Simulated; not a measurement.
```
CELL_PARAMETERS angstrom
      6.20402     0.00000     0.00000
      0.00000     3.21427     0.00000
      0.00000     0.00000     5.36376
ATOMIC_POSITIONS crystal
  B  0.16281 0.25000 0.39951
  B  0.33719 0.75000 0.89951
  B  0.83719 0.75000 0.60049
  B  0.66281 0.25000 0.10049
  P  0.83791 0.25000 0.39280
  P  0.66209 0.75000 0.89280
  P  0.16209 0.75000 0.60720
  P  0.33791 0.25000 0.10720
```

### Question
Give the reciprocal lattice vectors (with 2π) and the volume of the Brillouin zone.

### Answer
rows in 1/Å:
```
1.0128  0.0000  0.0000
0.0000  1.9548  0.0000
0.0000  0.0000  1.1714
```

Zone volume 2.319 Å⁻³.

### Question
How many irreducible k-points remain of a Γ-centred 4×7×4 mesh, with time reversal?

### Answer
36 of 112.

Relaxed structure: PBE+D3(BJ), not spin-polarised. This is a model phase: the elements were set into a structure type, and it need not exist. Analysis: spglib and pymatgen, 0.01 Å.
